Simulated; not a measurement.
# Property card for ScRh3N

ScRh₃N:
```
ScRh3N
1.0
    4.07655     0.00000     0.00000
    0.00000     4.07655     0.00000
    0.00000     0.00000     4.07655
Sc Rh N
1 3 1
Direct
  0.00000   0.00000   0.00000
  0.00000   0.50000   0.50000
  0.50000   0.00000   0.50000
  0.50000   0.50000   0.00000
  0.50000   0.50000   0.50000
```
The run is spin-polarised, with the spins of the three Rh atoms parallel.

Space group Pm-3m (No. 221), anti-perovskite; conventional cell a = 4.0765 Å, b = 4.0765 Å, c = 4.0765 Å, α = 90.00°, β = 90.00°, γ = 90.00°.

Method: r²SCAN (plane waves, PAW). Structure relaxed to zero pressure with the same functional. Other levels are named where they apply.

### Cell and energy

* **Volume per atom**: 13.55 Å³
* **Density**: 9.01 g/cm³
* **Formation energy from the elements (no fitted shifts)**: -0.42 eV/atom

### Electronic structure

- Electronic character: metallic (no gap)
- Density of states at the Fermi level: 0.59 states/eV per atom (mean over ±0.08 eV)

### Magnetism

* **Magnetic order**: ferromagnetic
* **Net moment**: 0.15 μB per atom

### Mechanics

Bulk modulus (Birch–Murnaghan fit): 221 GPa
Pressure derivative B′: 4.7

### Charges

- Bader charges: Sc +1.67, Rh -0.21, N -1.05 e

The start of the workflow was typed in or built on a structure type; neither database checked (COD, Materials Project) lists it. Its standing as an ambient phase is unchecked. Symmetry was held in the r²SCAN relaxation; whether a distortion lowers the energy is not shown. Magnetic state: ferromagnetic, the only order run, not a proven ground state. Other orbital occupations within this spin state were not tried. No Hubbard U is applied. The references are the lowest solids computed at this level, not always the standard phases (solids in place of the gases). Spin–orbit coupling is left out wherever it is not named.

Potentials: the earlier of the program's two PAW sets. The files were generated under PBE; for other functionals the program regenerates the frozen cores, and for LDA and PBEsol the local potential too.
